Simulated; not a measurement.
## Pressure against volume in LiPb

The cell was reached from a generator's guess, though it ends in a space group that the part of the Crystallography Open Database at hand lists for this formula.

The calculation used DFT PBE, scalar-relativistic, plane waves, PAW. Cutoff 420 eV, Γ-centred 14×14×10 mesh (2-atom cell), Gaussian smearing of 0.10 eV, no spin polarisation.

```yaml
crystal:
  lattice:
    - [3.57201, 0.00000, 0.00000]
    - [0.00000, 3.57201, 0.00000]
    - [0.00000, 0.00000, 3.57201]
  atoms:
    - { symbol: Li, position: [0.00000, 0.00000, 0.00000] }
    - { symbol: Pb, position: [0.50000, 0.50000, 0.50000] }
```

The cell was set to several volumes, with shape and atoms relaxed at each where symmetry leaves them free. Pressure is positive in compression, and energies count from the lowest row. No row has a gap on its mesh.

```
row  V (Å³/atom)  P (GPa)  ΔE (meV/atom)
  1       20.053     5.39           41.0
  2       20.737        ?              ?
  3       21.421     2.25            9.1
  4       22.104     1.03            2.2
  5       22.788    -0.01            0.0
  6       23.472    -0.89            1.9
  7       24.155    -1.63            7.4
  8       25.067    -2.46           19.1
```

Question: Find B = −V·ΔP/ΔV from rows 4 and 6 and from rows 1 and 3, and from the two its slope B′ and its value B0 at zero pressure.

Answer: Rows 4 and 6 give −(22.104 + 23.472)/2 × (-0.89 − (1.03))/(23.472 − 22.104) = 32.0 GPa at a mean pressure of 0.07 GPa. Rows 1 and 3 give −(20.053 + 21.421)/2 × (2.25 − (5.39))/(21.421 − 20.053) = 47.6 GPa at a mean pressure of 3.82 GPa. So B′ = (47.6 − 32.0)/(3.82 − (0.07)) = 4.16 and B0 = 32.0 − 4.16 × (0.07) = 31.7 GPa. A third-order Birch–Murnaghan fit to all the energies gives B0 = 31.8 GPa and B′ = 4.4.

Question: Estimate the pressure and energy of row 2.

Answer: From row 5, V0 = 22.788 × (1 + (-0.01)/31.7) = 22.781 Å³/atom. Murnaghan's form P = (B0/B′)·[(V0/V)^B′ − 1] gives (31.7/4.16) × [(22.781/20.737)^4.16 − 1] = 3.65 GPa; the computed pressure is 3.69 GPa, so the estimate is off by -0.04 GPa. The work of compression from row 3, with the mean of the two pressures, gives ΔE = 9.1 + (3.65 + 2.25)/2 × (21.421 − 20.737)/160.2 × 1000 = 21.7 meV/atom (1 eV/Å³ = 160.2 GPa); the computed value is 21.7 meV/atom.

The end has P4/mmm (No. 123) at a tolerance of 0.01 Å; the cell shown is made exact in the group found at 0.05 Å. Spin–orbit coupling, which can matter for Pb, is left out. All volumes keep the k mesh of the relaxed cell. A later test with randomly moved atoms ended 1 meV/atom higher, in P4/mmm at a loose tolerance, which is no clear verdict on its stability.

Wall-clock times with 2 atoms in the input, where recorded: PBE fixed-volume relaxation (7 runs), 20 to 27 s each; PBE cell relaxation (2 runs), 46 s to 5.6 min each. They ran on one thread of Intel Xeon 6975P-C (Granite Rapids). Launch command: `dft run input.yaml --threads 1 --pin off --max-ram 2560MiB --backend cpu --events-out ev --progress --plain --runs-dir out`. This isn't a like-for-like benchmark. The hosts were shared with other jobs. The program was a development build.
